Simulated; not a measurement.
Relaxed-ion elastic tensor of GaMo2N in space group P6_3/mmc (No. 194; Ga on 2d, Mo on 4f, N on 2a) in GPa (Voigt order), PBEsol in a plane-wave PAW code; density 9.16 g/cm³, 12.49 Å³ per atom.

```
 262   225   200   0.0   0.0   0.0
 225   262   200   0.0   0.0   0.0
 200   200   393   0.0   0.0   0.0
 0.0   0.0   0.0   103   0.0   0.0
 0.0   0.0   0.0   0.0   103   0.0
 0.0   0.0   0.0   0.0   0.0  18.2
```

Q: Is the crystal mechanically stable?

A: Yes: the smallest eigenvalue of C is 18.2 GPa.

Q: Work out the Voigt, Reuss and Hill averages.

A: K_V = 241, K_R = 236, K_H = 238; G_V = 64.1, G_R = 35.1, G_H = 49.6 GPa.

Q: Give Young's modulus, Poisson's ratio, Pugh's ratio and the universal anisotropy index.

A: E = 9KG/(3K + G) = 139 GPa; ν = 0.40; K/G = 4.80 (ductile by the Pugh limit of 1.75); A_U = 5G_V/G_R + K_V/K_R − 6 = 4.15.

Q: Estimate the sound speeds and the Debye temperature.

A: v_l = √((K + 4G/3)/ρ) = 5770 m/s, v_t = √(G/ρ) = 2330 m/s, mean 2640 m/s; Θ = (h/k)(3n/4πV)^(1/3) v_m = 338 K.

Q: How much does each axis shrink under pressure?

A: Linear compressibilities β_i = Σ_j S_ij (j = 1 to 3): x 1.7, y 1.7, z 0.78 per TPa.

The start of the workflow was typed in or built on a structure type; neither database checked (COD, Materials Project) lists it. Its standing as an ambient phase is unchecked. The PBEsol relaxation kept the symmetry of its start; its stability against distortions is not shown here. The workflow began spin-polarised and lost its moments. As this level gives no gap, shear constants depend on the k-mesh and smearing (Fermi–Dirac, 0.1 eV here).

Potentials: the earlier of the program's two PAW sets. The files were generated under PBE; for other functionals the program regenerates the frozen cores, and for LDA and PBEsol the local potential too.
